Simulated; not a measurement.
InPd:
```cif
data_InPd
_chemical_formula_sum 'In1 Pd1'
_space_group_name_H-M_alt 'Pm-3m'
_space_group_IT_number 221
_space_group_name_Hall '-P 4 2 3'
_cell_length_a 3.26693
_cell_length_b 3.26693
_cell_length_c 3.26693
_cell_angle_alpha 90.000
_cell_angle_beta 90.000
_cell_angle_gamma 90.000
loop_
_atom_site_label
_atom_site_type_symbol
_atom_site_symmetry_multiplicity
_atom_site_Wyckoff_symbol
_atom_site_fract_x
_atom_site_fract_y
_atom_site_fract_z
_atom_site_occupancy
In1 In 1 a 0.00000 0.00000 0.00000 1
Pd1 Pd 1 b 0.50000 0.50000 0.50000 1
```

Relaxed with r²SCAN.

**Question.** Decompose the optical modes at the zone centre into irreducible representations, and say which are infrared and Raman allowed.

**Answer.** Point group m-3m: Γ_opt = T1u. Infrared: T1u. Raman: none.

**Question.** Assign frequencies (DFPT, DFT-r²SCAN with PAW potentials).

**Answer.** T1u 139 cm⁻¹.

The r²SCAN relaxation kept the symmetry of its start; of distortions, only those at the zone centre were tested. The run is not spin-polarised. As this level gives no gap, phonon frequencies hold no LO–TO term and depend on the k-mesh and smearing (Fermi–Dirac, 0.1 eV here).

Potentials: the later of the program's two PAW sets.
